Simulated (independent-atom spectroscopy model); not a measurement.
**Li₃Ni₂C₄O₁₂: ion backscattering**

Material: Li₃Ni₂C₄O₁₂, density 2.732 g/cm³ (from a DFT-relaxed cell). Calculated for a thin film: kinematic factor at the mean atomic weight, Rutherford cross section in the laboratory frame with L'Ecuyer screening, area = atoms × cross section. Energy loss, isotope splitting and nuclear resonances are left out, resolution is ideal, and atoms about as light as the ion give no peak.

Conditions: 0.2 MeV ¹H ions, scattering angle 170°.

```csv
energy (keV),assignment,relative intensity,kinematic factor,cross section (b/sr)
111.9,Li,1.7,0.5597,0.284
143.3,C,9.2,0.7163,1.16
155.7,O,49.5,0.7786,2.08
186.8,Ni,100.0,0.9341,25.2
```

**Question.** How do the shares of the listed intensity compare with the atomic fractions?

**Answer.** Ni: 62.3 % of the intensity, 9.5 % of the atoms; O: 30.8 % of the intensity, 57.1 % of the atoms; C: 5.8 % of the intensity, 19.0 % of the atoms; Li: 1.1 % of the intensity, 14.3 % of the atoms. The Rutherford cross section grows roughly as Z².
